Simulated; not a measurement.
HfN (NiAs type, P6_3/mmc), plane-wave PAW PBEsol, all energies at zero smearing, with the estimated change up to a 700 eV cutoff added, with one set of potentials and settings (totals compare only within such a set). Cell of 4 atoms (2 Hf, 2 N): -31960.416 eV.

```csv
element,reference phase,E (eV/atom)
Hf,"P6_3/mmc, 2 atoms in the cell",-15598.0268
N,"P2_13, 8 atoms in the cell",-378.4882
```

Formation energy per atom, worked out: (-31960.416 − 2×(-15598.0268) − 2×(-378.4882))/4 = -1.846 eV/atom (-178 kJ per mol of atoms), at 0 K, without zero-point energy or fitted corrections.

The first step of the workflow began from a Materials Project structure, measured or hypothetical; the Crystallography Open Database copy checked does not list it. It is not the phase usual at ambient conditions (space group No. 225). The PBEsol relaxation kept the symmetry of its start; whether a distortion lowers the energy is not shown. No spin polarisation was allowed. The references are the lowest solids computed at this level, not always the standard phases (solids in place of the gases). Scalar-relativistic: spin–orbit coupling is off unless named, which matters more the heavier the elements.

Potentials: the later of the program's two PAW sets.
